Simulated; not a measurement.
## What DFT gives for LuAl2

```
Al Lu
1.0
     0.00000    3.92435    3.92435
     3.92435    0.00000    3.92435
     3.92435    3.92435    0.00000
Al Lu
4 2
Direct
  0.62500 0.62500 0.62500
  0.12500 0.62500 0.62500
  0.62500 0.62500 0.12500
  0.62500 0.12500 0.62500
  0.00000 0.00000 0.00000
  0.25000 0.25000 0.25000
```

Level: r2SCAN, no spin polarisation; 500 eV; 8×8×8 Γ-centred mesh; fermi-dirac occupations (width 0.1 eV); the program, fixed geometry.

(1) Metal or insulator?

(2) Are the atoms at rest?

(3) Give the Bader charges.

(4) Is it stable against the elements?

Origin: a known structure type with other elements, at an estimated volume, so it need not be a known compound.

## Answers

(1) It is a metal, with about 3.3 states/eV a cell as the mean within 0.25 eV of the Fermi level, mostly Lu d (55 %) and Al p (33 %).

(2) The forces vanish by the symmetry of the sites.

(3) Bader charges in e: Lu +1.31, Al -0.66. In the mean Lu gives up most and Al takes most.

(4) -0.53 eV an atom against the elements' usual phases (free molecules for gases, crystals otherwise, with no correction for O₂ or N₂), so it is bound against them; other compounds may still compete. Relaxing would lower it.

Time and hardware: the run behind this (6 atoms in its input) took 51 s of wall time on one thread (processor not recorded). The program was a development build.
